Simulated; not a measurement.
Question: TiH2 in space group I4/mmm (No. 139; Ti on 2a, H on 4d) is relaxed with r²SCAN (plane waves, PAW). What lattice parameters of the conventional cell result?

Answer: a = 3.197 Å, c = 4.168 Å.

Question: Is it a metal or does it have a gap at this level?

Answer: No gap at this level.

The workflow started from a Materials Project entry (that database holds measured and hypothetical structures alike); the Crystallography Open Database files this formula in space group No. 139, but the cells were not matched. Its standing as an ambient phase is unchecked. The cell was relaxed with r²SCAN under the symmetry of its start; its stability against distortions is not shown here. No spin polarisation was allowed.

Potentials: the later of the program's two PAW sets.
